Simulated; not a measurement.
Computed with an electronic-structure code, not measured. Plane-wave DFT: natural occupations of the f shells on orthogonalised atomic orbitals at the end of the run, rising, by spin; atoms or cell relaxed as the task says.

```
cell
1.0
     3.8874   -3.8874    0.0000
    -3.8874   -3.8874    0.0000
     0.0000    0.0000   -7.7748
Al Eu O Ta
2 4 12 2
Direct
  0.0000 0.0000 0.0000
  0.5000 0.5000 0.5000
  0.5000 0.0000 0.2500
  0.0000 0.5000 0.7500
  0.5000 0.0000 0.7500
  0.0000 0.5000 0.2500
  0.2447 0.7553 0.0000
  0.7447 0.2553 0.5000
  0.7553 0.2447 0.0000
  0.2553 0.7447 0.5000
  0.7553 0.7553 0.0000
  0.2553 0.2553 0.5000
  0.2447 0.2447 0.0000
  0.7447 0.7447 0.5000
  0.5000 0.5000 0.2553
  0.0000 0.0000 0.7553
  0.5000 0.5000 0.7447
  0.0000 0.0000 0.2447
  0.5000 0.5000 0.0000
  0.0000 0.0000 0.5000
```

Starting moments (μB): Eu number 1 7.47, Eu number 2 7.47, Eu number 3 7.47, Eu number 4 7.47; others 0.

| quantity | value |
| --- | --- |
| cell charge | 0 e |
| spin | collinear |
| scf start | atoms |
| lower state search | off |
| functional | r2SCAN |
| wave cutoff | 500 eV |
| k mesh | 4, 4, 4 |
| k shift | 0, 0, 0 mesh steps |
| gaussian smearing | 0.05 eV |
| task | single point |

Problem. How are the f shells occupied at the end?

Solution. 

```csv
shell atom,shell element,shell spin,shell occupation 1 (e),shell occupation 2 (e),shell occupation 3 (e),shell occupation 4 (e),shell occupation 5 (e),shell occupation 6 (e),shell occupation 7 (e)
3,Eu,up,0.95,0.99,0.99,0.99,0.99,0.99,0.99
3,Eu,down,0,0,0,0,0.01,0.01,0.01
4,Eu,up,0.95,0.99,0.99,0.99,0.99,0.99,0.99
4,Eu,down,0,0,0,0,0.01,0.01,0.01
5,Eu,up,0.95,0.99,0.99,0.99,0.99,0.99,0.99
5,Eu,down,0,0,0,0,0.01,0.01,0.01
6,Eu,up,0.95,0.99,0.99,0.99,0.99,0.99,0.99
6,Eu,down,0,0,0,0,0.01,0.01,0.01
```

Caveats: 4f shell without a U, which puts 4f levels too near the Fermi level; occupations loosely converged; open f or d shells may hold a state above the lowest.

Run time: the r2SCAN single point behind this (20 atoms in its input) took 53 s of wall time on 8 threads of Intel Xeon Platinum 8259CL (Skylake/Cascade Lake), with a peak memory of 2.8 GiB. Launch command: `dft run input.yaml --threads 8 --pin off --max-ram 14336MiB --backend cpu --events-out ev --progress --plain --runs-dir out`. The host was shared, and the program was a development build.
